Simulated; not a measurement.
A starting guess for Y:

```xyz
2
Lattice="3.6500 0.0000 0.0000 -1.8250 3.1610 0.0000 0.0000 0.0000 5.7341" Properties=species:S:1:pos:R:3 pbc="T T T"
Y      0.0000     2.1073     4.3006
Y      1.8250     1.0537     1.4335
```

Task: What pressure does PBE+D3(BJ) (plane waves, PAW) find here?

Result: -2.0 GPa.

Task: Cell and atoms are relaxed under the start's symmetry. What changes?

Result: The volume shrinks by 4.8 % and the energy changes by -11 meV/atom; space group P6_3/mmc. Structure at the end of this first relaxation, on a coarse k-mesh:
```xyz
2
Lattice="3.6083 0.0000 0.0000 -1.8041 3.1249 0.0000 0.0000 0.0000 5.5829" Properties=species:S:1:pos:R:3 pbc="T T T"
Y      0.0000     2.0833     4.1872
Y      1.8041     1.0416     1.3957
```

The cell was relaxed with PBE+D3(BJ) under the symmetry of its start. The run is not spin-polarised. The pairwise dispersion correction was not fitted to metals.

Potentials: the earlier of the program's two PAW sets.
